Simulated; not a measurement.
# AcS (PtS-type structure)

The computed numbers are results of PBEsol, scalar-relativistic (no spin polarisation) in a plane-wave PAW code at 600 eV, Γ-centred 8×8×4 mesh, 0.05 eV Gaussian smearing; PAW files: the program's generated set soft_2.

```yaml
crystal:
  lattice:
    - [4.48311, 0.00000, 0.00000]
    - [0.00000, 4.48311, 0.00000]
    - [0.00000, 0.00000, 7.41594]
  atoms:
    - { symbol: Ac, position: [0.00000, 0.50000, 0.00000] }
    - { symbol: Ac, position: [0.50000, 0.00000, 0.50000] }
    - { symbol: S, position: [0.00000, 0.00000, 0.25000] }
    - { symbol: S, position: [0.00000, 0.00000, 0.75000] }
```

The structure was built from a prototype; whether the compound forms in it isn't claimed.

Question: Which orbitals carry the states at the Fermi level, and how many states are there?

Answer: Within 0.1 eV of it: Ac 6d 75 %, Ac 7s 14 % (shares among the projected shells). The density of states at the Fermi level is about 2.5 states/eV per cell, averaged over 0.3 eV.

Density of states (tetrahedra, averaged over 0.4 eV; states/eV per cell of 4 atoms; energy in eV from the Fermi level; projections on Löwdin-orthogonalised atomic orbitals, summed over sites):

```tsv
E	total	Ac 6d	S 3p	Ac 5f	Ac 7s	Ac 6p
-5.65	0.0	0.0	0.0	0.0	0.0	0.0
-5.25	0.4	0.1	0.3	0.0	0.0	0.0
-4.85	1.7	0.4	1.1	0.0	0.2	0.0
-4.45	6.1	1.1	4.1	0.2	0.6	0.0
-4.05	5.8	1.4	4.1	0.2	0.1	0.1
-3.65	4.4	0.8	3.2	0.2	0.1	0.2
-3.25	6.0	0.8	4.5	0.3	0.0	0.3
-2.85	5.2	0.4	4.2	0.4	0.0	0.2
-2.45	0.4	0.0	0.3	0.0	0.0	0.0
-2.05	0.0	0.0	0.0	0.0	0.0	0.0
-1.65	0.2	0.1	0.0	0.0	0.1	0.0
-1.25	0.5	0.2	0.0	0.0	0.2	0.0
-0.85	1.0	0.5	0.0	0.0	0.3	0.0
-0.45	2.1	1.5	0.1	0.1	0.4	0.0
-0.05	2.4	1.7	0.1	0.1	0.3	0.0
0.35	1.7	1.1	0.0	0.2	0.2	0.0
0.75	1.9	1.2	0.1	0.2	0.2	0.0
1.15	7.1	5.0	0.5	1.0	0.3	0.0
1.55	4.3	2.8	0.3	0.8	0.1	0.0
1.95	3.9	2.8	0.1	0.5	0.1	0.0
2.35	4.0	2.5	0.1	0.8	0.3	0.0
2.75	4.8	2.7	0.1	1.2	0.4	0.0
3.15	6.0	3.3	0.1	1.8	0.3	0.0
3.55	6.6	1.9	0.1	3.7	0.2	0.0
3.95	8.6	1.8	0.2	5.7	0.2	0.0
```

A formal count (Ac³⁺, S²⁻) leaves 1 electron a formula unit beyond the anions' closed shells. It goes into the bands above the anion p states, which fits the metal found.

For elements this heavy, spin–orbit coupling would shift levels and gaps; it isn't included here.

Time and hardware: a run of the PBEsol single point behind this (4 atoms in its input) needed 35 s of wall time on 4 threads (processor not recorded). The command was `dft run input.yaml --threads 4 --pin off --max-ram 4096MiB --backend cpu --events-out ev --progress --plain --runs-dir out`. The program was a development build.
